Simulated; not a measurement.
**GaCu₃Ge₃ and its competing phases**

Method: DFT PBE, scalar-relativistic, plane waves, PAW. Settings: cutoff 420 eV, Γ-centred meshes spaced at most about 0.3 Å⁻¹, and about 0.25 Å⁻¹ or finer for metals (2π included), Gaussian smearing. No spin polarisation.

Energies over the elements count from the elements' standard structures at the same level, with no fitted energy shifts.

These are static total energies at zero pressure.

The competitors are the elements and 6 reference phases of this chemical system (from databases or known types: Cu3Ge, CuGe2, Ga2Cu, Ga3Ge, Ga4Cu9, GaCu3), relaxed at the same level; other known phases may be missing.

The candidate was reached from: Mg3NF3 type (Pm-3m).

```xyz
7
Lattice="5.0057 0.0000 0.0000 0.0000 5.0057 0.0000 0.0000 0.0000 5.0057" Properties=species:S:1:pos:R:3 pbc="T T T"
Ga    2.5028    2.5028    2.5028
Cu    2.5028    0.0000    2.5028
Cu    2.5028    2.5028    0.0000
Cu    0.0000    2.5028    2.5028
Ge    0.0000    2.5028    0.0000
Ge    0.0000    0.0000    2.5028
Ge    2.5028    0.0000    0.0000
```

Question: Is it stable, and against what?

Answer: Not stable. Its formation energy is 0.317 eV/atom. The lowest competing mixture at this composition is this:

| phase | space group | source | share of atoms | ΔE_f (eV/atom) |
| --- | --- | --- | --- | --- |
| Ge | - | element | 0.4286 | -0.0031 |
| GaCu3 | P6_3/mmc (No. 194) | Materials Project | 0.5714 | -0.096 |

The lowest database cell of Ge (-0.0031) lies slightly below the reference, hence the non-zero entry.

The mixture lies at -0.056 eV/atom, and the candidate lies 0.37 eV/atom above it. The candidate matches no cell in the subsets of the Crystallography Open Database and the Materials Project at hand. The margin is far too high for a likely synthesis.
